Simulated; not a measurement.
**ThIn in the CuAu-type structure**

Method: PBEsol, scalar-relativistic; no spin polarisation; PAW, 420 eV, 10×10×8 k-mesh, Gaussian smearing of 0.05 eV; PAW files: the program's generated set soft_2.

```cif
data_structure
_symmetry_space_group_name_H-M 'P 1'
_symmetry_Int_Tables_number 1
_cell_length_a 3.4339
_cell_length_b 3.4339
_cell_length_c 4.6241
_cell_angle_alpha 90.000
_cell_angle_beta 90.000
_cell_angle_gamma 90.000
_cell_volume 54.53
loop_
_atom_site_label
_atom_site_type_symbol
_atom_site_fract_x
_atom_site_fract_y
_atom_site_fract_z
_atom_site_occupancy
Th1 Th 0.00000 0.00000 0.00000 1
In1 In 0.50000 0.50000 0.50000 1
```

The start was a prototype's sites filled with these elements. The Crystallography Open Database lists the compound in space group Pbcm, so this is a trial structure.

The cell above was scaled in volume, and shape and atoms were relaxed at each volume within its symmetry. Energies are counted from the cell above.

Cell and atoms are those of this level's equilibrium.

```
V (Å³/atom)  ΔE (meV/atom)  P from the stress (GPa)
     26.172          11.45                     3.44
     26.717           2.81                     1.65
     27.263           0.00                     0.01
     27.808           2.43                    -1.46
     28.353           9.66                    -2.78
```

**Question.** Do the energies and the pressures agree? Compare −ΔE/ΔV between neighbouring points (1 meV/Å³ = 0.1602 GPa) with the mean of their pressures.

**Answer.** 
```csv
interval (Å³/atom),−ΔE/ΔV (GPa),mean P (GPa)
26.17 to 26.72,2.5,2.5
26.72 to 27.26,0.8,0.8
27.26 to 27.81,-0.7,-0.7
27.81 to 28.35,-2.1,-2.1
```
They differ by 0.01 GPa at most.

**Question.** What do the two routes give for V0, B0 and B0′?

**Answer.** A third-order Birch–Murnaghan fit of the energies: V0 = 27.27 Å³/atom, B0 = 77 GPa, B0′ = 3.9. A polynomial of P in ln V, with B = −dP/d ln V at P = 0: V0 = 27.27 Å³/atom, B0 = 78 GPa, B0′ = 4.2.

B0·V0 = 77.2 GPa × 27.27 Å³ = 13.14 eV/atom sets the scale: near the minimum ΔE ≈ ½ B0 V0 x², with x = V/V0 − 1, and a pressure of 0.8 GPa squeezes the volume by about 1 %. At the ends of the curve: x = −4.0 % predicts 10.7 meV/atom and the run gives 11.4; x = +4.0 % predicts 10.3 meV/atom and the run gives 9.7. Compression costs more and expansion less than the parabola says, since the crystal stiffens as it shrinks; B0′ measures that.

No spin–orbit coupling, a notable omission for heavy elements. The run is a metal.

Wall times with 2 atoms in the input, where recorded: PBEsol single point, 4.7 s; PBEsol fixed-volume relaxation (4 runs), 4.1 to 5.8 s each. They ran on 4 threads (processor not recorded). This isn't a like-for-like benchmark. The program was a development build.
